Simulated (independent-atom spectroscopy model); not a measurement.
Calculated for a thin film: kinematic factor at the mean atomic weight, Rutherford cross section in the laboratory frame with L'Ecuyer screening, area = atoms × cross section. Energy loss, isotope splitting and nuclear resonances are left out, resolution is ideal, and atoms about as light as the ion give no peak. Conditions: 2 MeV ⁴He ions, scattering angle 150°.

Q: Which composition gives this spectrum?

```
energy (keV)  relative intensity
        1550                12.8
        1819               100.0
```

In this model the signal per atom, relative to the largest, is 0.192 for the peak at 1550, 1.00 for the peak at 1819.

A. Gd₃Ni₂
B. GdNi₅
C. GdNi
D. GdNi₃

A: A. Assignments: 1550 Ni, 1819 Gd. Intensity over signal per atom gives Ni 12.8/0.192 ≈ 67, Gd 100.0/1.00 ≈ 100, in the ratio 2 : 3.
